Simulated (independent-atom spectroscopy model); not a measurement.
Calculated for a thin film: kinematic factor at the mean atomic weight, Rutherford cross section in the laboratory frame with L'Ecuyer screening, area = atoms × cross section. Energy loss, isotope splitting and nuclear resonances are left out, resolution is ideal, and atoms about as light as the ion give no peak. Conditions: 2 MeV ⁴He ions, scattering angle 170°.

Q: Which composition gives this spectrum?

```
energy (keV)  relative intensity
        1034                 2.0
        1557                24.2
        1787               100.0
```

In this model the signal per atom, relative to the largest, is 0.0396 for the peak at 1034, 0.242 for the peak at 1557, 1.00 for the peak at 1787.

A. PrMg₂Cu₉
B. Pr₂MgCu
C. Pr₂MgCu₂
D. Pr₂MgCu₃

A: C. Assignments: 1034 Mg, 1557 Cu, 1787 Pr. Intensity over signal per atom gives Mg 2.0/0.0396 ≈ 50, Cu 24.2/0.242 ≈ 100, Pr 100.0/1.00 ≈ 100, in the ratio 1 : 2 : 2.
